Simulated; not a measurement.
NiO (nearly rock salt, R-3m) at seven volumes, the unnamed program at the r²SCAN level (PAW), shape and atoms relaxed at each. One row is withheld.

```
V (Å³/atom)  P (GPa)
-----------  -------
8.205          25.22
8.476              ?
8.746           7.07
9.017          -0.01
9.287          -6.03
9.558         -11.14
9.828         -15.49
```

### Question
Fit the shown pressures and predict the withheld one.

### Answer
P = (3/2)B₀(x^(7/2) − x^(5/2))[1 + (3/4)(B′ − 4)(x − 1)] with x = (V₀/V)^(2/3). Least squares on the six rows gives V₀ = 9.016 Å³/atom, B₀ = 217 GPa, B′ = 4.41. At V = 8.476, x = 1.0420 and P = 15.36 GPa. The run itself gave 15.40 GPa.

The cell lies within 0.08 Å of space group Fm-3m (rock salt), so the lower symmetry may be a remainder of the relaxation or due to the spin order. The r²SCAN relaxation kept the symmetry of its start, as lowered by the spin order. Magnetic state: antiferromagnetic, chosen from 3 collinear starts compared on coarse meshes (ties went to the first, and starts can fall back to one state), not a proven ground state. Textbook magnetic order: antiferromagnetic. Other orbital occupations within this spin state were not tried. No Hubbard U is applied.

Potentials: the later of the program's two PAW sets.
